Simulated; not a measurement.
# Is this Ti2Co stable against decomposition?

The calculation used DFT PBE, scalar-relativistic, plane waves, PAW. All cells share a 420 eV cutoff and Γ-centred k meshes spaced at most about 0.3 Å⁻¹ (about 0.25 or finer for metals, 2π included). Spin is collinear in cells that carry moments; the others ran without spin or lost their moments.

Energies over the elements count from the elements' standard structures at the same level, with no fitted energy shifts.

All energies are static (0 K, no zero-point motion). A magnetic state wasn't ruled out in cells without spin, among them Ti2Co P4/nmm. Another magnetic order may lie lower.

The competitors are the elements and 5 reference phases of this chemical system (from databases or known types: Ti2Co, Ti3Co, TiCo, TiCo2, TiCo3), relaxed at the same level; other known phases may be missing.

The candidate was reached from: a relaxed cell, shaken at random and relaxed again.

```yaml
crystal:
  lattice:
    - [3.98545, 0.00000, 0.00000]
    - [0.00000, 3.98545, 0.00000]
    - [0.00000, 0.00000, 5.83930]
  atoms:
    - { symbol: Ti, position: [0.00000, 0.50000, 0.12324] }
    - { symbol: Ti, position: [0.50000, 0.50000, 0.50000] }
    - { symbol: Ti, position: [0.50000, 0.00000, 0.87676] }
    - { symbol: Ti, position: [0.00000, 0.00000, 0.50000] }
    - { symbol: Co, position: [0.00000, 0.50000, 0.74499] }
    - { symbol: Co, position: [0.50000, 0.00000, 0.25501] }
```

The lowest competing mixture at this composition:

```csv
phase,space group,source,share of atoms,ΔE_f (eV/atom)
Ti,-,element,0.3333,-0.0055
TiCo,Pm-3m (No. 221),Materials Project,0.6667,-0.402
```

The lowest database cell of Ti (-0.0055) lies slightly below the reference, hence the non-zero entry.

Question: What are the hull's energy here, the candidate's formation energy and its margin?

Answer: The hull lies at -0.270 eV/atom, the weighted sum of the last column. The candidate has -0.169 eV/atom, which is 101 meV/atom above it. The candidate matches no cell in the subsets of the Crystallography Open Database and the Materials Project at hand. It is metastable at best. Whether it is a true minimum wasn't tested by phonons. The Crystallography Open Database lists this formula in another space group (No. 227).
